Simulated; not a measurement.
TeO2:
```
TeO2
1.0
    4.84451     0.00000     0.00000
    0.00000     4.84451     0.00000
    0.00000     0.00000     7.70477
Te O
4 8
Direct
  0.02995   0.02995   0.00000
  0.47005   0.52995   0.75000
  0.97005   0.97005   0.50000
  0.52995   0.47005   0.25000
  0.26202   0.13884   0.18398
  0.36116   0.76202   0.93398
  0.73798   0.86116   0.68398
  0.63884   0.23798   0.43398
  0.76202   0.36116   0.06602
  0.86116   0.73798   0.31602
  0.23798   0.63884   0.56602
  0.13884   0.26202   0.81602
```

Relaxed with r²SCAN.

Problem. Give charges and volumes of the independent atoms from Bader basins, DFT-r²SCAN with PAW potentials.

Solution. 

```json
[
 {"atom": "Te1", "Bader charge (e)": "+2.47", "Bader volume (Å³)": "16.6"},
 {"atom": "O5", "Bader charge (e)": "-1.24", "Bader volume (Å³)": "14.3"}
]
```

Space group P4_32_12. The workflow started from a Materials Project entry (that database holds measured and hypothetical structures alike); the Crystallography Open Database copy checked files the formula under space group No. 19, 61, 92, 136. This cell (No. 96) is the mirror-image form of No. 92, paratellurite (α-TeO2). Whether it is the stable phase at ambient conditions was not checked. The r²SCAN relaxation kept the symmetry of its start; its stability against distortions is not shown here. Scalar-relativistic: spin–orbit coupling is off unless named, which matters more the heavier the elements.

Potentials: the later of the program's two PAW sets.
